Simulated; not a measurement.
Ti$_{2}$AlC (P6_3/mmc), relaxed with PBEsol (plane waves, PAW): a = b = 3.0374 Å, c = 13.6307 Å, α = β = 90.00°, γ = 120.00°.

| Item | Value |
|---|---|
| ΔH_f (eV/atom) | -0.75 |
| B₀ by P(V) fit (GPa) | 145 |
| K_Hill (GPa) | 146 |
| G_Hill (GPa) | 120 |
| highest Γ mode, no LO–TO term (cm⁻¹) | 664 |
| Θ_D (K) | 741 |

Question: The same phase is relaxed and computed with r²SCAN in the same code. What are the cell and these values now?

Answer: a = 3.055 Å, b = 3.055 Å, c = 13.711 Å, α = 90.00°, β = 90.00°, γ = 120.00°.

ΔH_f (eV/atom): -0.79
B₀ by P(V) fit (GPa): 146
K_Hill (GPa): 147
G_Hill (GPa): 123
highest Γ mode, no LO–TO term (cm⁻¹): 649
Θ_D (K): 754

Standing as an ambient phase not checked: Ti2AlC, P6_3/mmc (Ti on 4f, Al on 2d, C on 2a). All cells were relaxed under the symmetry of their starts (and spin orders); stability against distortions was not tested throughout. Named crystals with no word on spin ran without spin polarisation.

Potentials: the earlier of the program's two PAW sets. The files were generated under PBE; for other functionals the program regenerates the frozen cores, and for LDA and PBEsol the local potential too.

The program is a plane-wave DFT code.

Formation energies count from the lowest solids of the elements computed at the same level, not from gases.
